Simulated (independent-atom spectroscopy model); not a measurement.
# X-ray reflectivity of ZnSe / Al₂O₃

Model calculation of the specular X-ray reflectivity by Parratt recursion with Névot-Croce roughness and Henke factors; no beam divergence or background; θ is the grazing angle of incidence, not 2θ. Photon energy 8047.8 eV; layers from the top.

| layer | density (g/cm³) | thickness (nm) | roughness of its top (nm) |
| --- | --- | --- | --- |
| ZnSe | 4.81 | 3.85 | 0.68 |
| Al₂O₃ | 3.95 | substrate | 0.43 |

```
θ (°)  log₁₀ R
  0.1    -0.01
 0.15    -0.01
  0.2    -0.02
 0.25    -0.03
  0.3    -0.54
 0.35    -1.14
  0.4    -1.50
 0.45    -1.78
  0.5    -2.02
 0.55    -2.22
  0.6    -2.41
 0.65    -2.59
  0.7    -2.76
 0.75    -2.92
  0.8    -3.08
 0.85    -3.23
  0.9    -3.39
 0.95    -3.54
    1    -3.69
 1.05    -3.83
  1.1    -3.98
 1.15    -4.12
  1.2    -4.25
 1.25    -4.38
  1.3    -4.50
 1.35    -4.62
  1.4    -4.72
 1.45    -4.83
  1.5    -4.92
 1.55    -5.02
  1.6    -5.12
 1.65    -5.22
  1.7    -5.32
 1.75    -5.43
  1.8    -5.54
 1.85    -5.66
  1.9    -5.78
 1.95    -5.92
    2    -6.06
 2.05    -6.22
  2.1    -6.38
 2.15    -6.55
  2.2    -6.73
 2.25    -6.91
  2.3    -7.09
 2.35    -7.26
  2.4    -7.42
 2.45    -7.54
  2.5    -7.64
 2.55    -7.71
```

The reflectivity stays below one half from 0.3° on. Away from its ends the grid shows no minima deeper than 0.02 in log₁₀ R, and log₁₀ R is -7.7 at 2.55°.
